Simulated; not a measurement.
hypothetical TaAs (CsCl type)

```
CELL_PARAMETERS angstrom
      3.21452     0.00000     0.00000
      0.00000     3.21452     0.00000
      0.00000     0.00000     3.21452
ATOMIC_POSITIONS crystal
  Ta 0.00000 0.00000 0.00000
  As 0.50000 0.50000 0.50000
```

Method: PBE (plane waves to 420 eV, PAW, scalar-relativistic). Harmonic phonons by density-functional perturbation theory on a 14×14×14 k mesh, in cm⁻¹ and rounded to 5; i marks imaginary ones, q is in fractions of the reciprocal vectors of the cell shown, and the three acoustic modes at Γ are left out. Spin-orbit coupling is left out, though Ta is heavy. TaAs is run without spin polarisation. TaAs was placed on the CsCl prototype; in this space group it isn't among the measured cells at hand, so it is a hypothetical phase, unless it forms under other conditions. TaAs was relaxed with its symmetry unable to fall.

Problem. Is the structure dynamically stable at Γ, X = (0.5, 0.0, 0.0), M = (0.5, 0.5, 0.0), R = (0.5, 0.5, 0.5)?

Solution. No imaginary mode at these points (lowest 80 cm⁻¹ at R = (0.5, 0.5, 0.5)); other wave vectors were not tested.

Problem. Predict the phonon wavenumbers at Γ, X = (0.5, 0.0, 0.0), M = (0.5, 0.5, 0.0), R = (0.5, 0.5, 0.5).

Solution. 
```csv
q,wavenumbers (cm⁻¹)
Γ,155 (×3)
"X = (0.5, 0.0, 0.0)","90 (×2), 140, 155 (×2), 205"
"M = (0.5, 0.5, 0.0)","95 (×2), 115, 125, 175 (×2)"
"R = (0.5, 0.5, 0.5)","80 (×3), 205 (×3)"
```
